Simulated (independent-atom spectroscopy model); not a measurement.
Calculated: specular X-ray reflectivity by Parratt recursion with Névot-Croce roughness and Henke factors; no beam divergence or background; θ is the grazing angle of incidence, not 2θ. Photon energy 17479.3 eV (λ = 0.7093 Å).

Problem. A film of In₂O₃ lies on Si (density 2.33 g/cm³, roughness 0.41 nm). What thickness, density and surface roughness give this curve?

(θ (°), log₁₀ R): (0.070, -0.01), (0.090, -0.01), (0.110, -0.02), (0.130, -0.03), (0.150, -0.08), (0.170, -0.28), (0.190, -1.39), (0.210, -1.31), (0.230, -1.17), (0.250, -1.54), (0.270, -2.53), (0.290, -2.26), (0.310, -1.91), (0.330, -2.00), (0.350, -2.45), (0.370, -3.34), (0.390, -2.80), (0.410, -2.49), (0.430, -2.55), (0.450, -2.92), (0.470, -3.71), (0.490, -3.40), (0.510, -3.00), (0.530, -2.97), (0.550, -3.22), (0.570, -3.86), (0.590, -4.03), (0.610, -3.50), (0.630, -3.35), (0.650, -3.49), (0.670, -3.94), (0.690, -4.55), (0.710, -4.03), (0.730, -3.74), (0.750, -3.76), (0.770, -4.04), (0.790, -4.66), (0.810, -4.61), (0.830, -4.17), (0.850, -4.05)

Solution. The curve was made with thickness 18.2 nm, density 6.72 g/cm³ and roughness 0.33 nm. In a fit the fringe spacing fixes the thickness, the fringe contrast, and the critical angle where the film's is the higher one, the density, and the decay at high angle the roughness. Three successive clear minima on this grid, from 0.59° to 0.79°, give λ/(2Δsin θ) ≈ 20 nm without a refraction correction.
